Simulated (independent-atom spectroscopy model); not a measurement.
# Ion backscattering of Tl₅In₃Se₈

Material: Tl₅In₃Se₈, density 6.892 g/cm³ (from a DFT-relaxed cell). Calculated for a thin film: kinematic factor at the mean atomic weight, Rutherford cross section in the laboratory frame with L'Ecuyer screening, area = atoms × cross section. Energy loss, isotope splitting and nuclear resonances are left out, resolution is ideal, and atoms about as light as the ion give no peak.

Conditions: 2 MeV ⁷Li ions, scattering angle 165°.

| energy (keV) | assignment | relative intensity | kinematic factor | cross section (b/sr) |
| --- | --- | --- | --- | --- |
| 1409 | Se | 28.3 | 0.7045 | 3.41 |
| 1572 | In | 22.1 | 0.7862 | 7.09 |
| 1747 | Tl | 100.0 | 0.8737 | 19.2 |
